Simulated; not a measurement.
ZrN (rock salt)

```xyz
2
Lattice="0.0000 2.2976 2.2976 2.2976 0.0000 2.2976 2.2976 2.2976 0.0000" Properties=species:S:1:pos:R:3 pbc="T T T"
N      0.0000     0.0000     0.0000
Zr     2.2976     2.2976     2.2976
```

In each cell atom 1 (N, nearest neighbour Zr at 2.298 Å; its periodic images, 3.2 Å or more away, move with it) moves by s·(0.000, 0.000, 1.000) (along Cartesian z), the rest being held.

Calculation: PBE (plane waves to 420 eV, PAW, scalar-relativistic). k mesh 14×14×14 (Γ-centred), Fermi-Dirac smearing 0.05 eV. Energies are smeared free energies. With partly filled bands, energies and forces of such displacements shift with the k mesh and the smearing. The PAW data are the program's earlier set. ZrN is run without spin polarisation. ZrN was relaxed with its symmetry unable to fall. The zero of ΔE is the undisplaced structure. The last digit holds for this mesh only.

```csv
s (Å),ΔE (meV/cell)
-0.230,270.5
-0.184,withheld
-0.138,96.5
-0.092,42.8
-0.046,10.7
0.000,0.0
0.046,10.7
0.092,42.8
0.138,96.5
0.184,withheld
0.230,270.5
```

Problem. Fit an even polynomial form (powers 2, 4) to the given rows and predict ΔE at s = 0.184.

Solution. Least squares on the 9 given rows: ΔE = (5043)·s² + (1337)·s⁴, in meV/cell with s in Å; root-mean-square residual 0.02 meV/cell. At 0.184 the fit gives 172.3 meV/cell; the calculation gives 172.3 meV/cell, the same to the digits shown. The quadratic term alone would give 170.7 meV/cell.

(For displaced atoms, the force is minus the slope of the energy, and its curvature is a force constant, which sets phonon frequencies.)
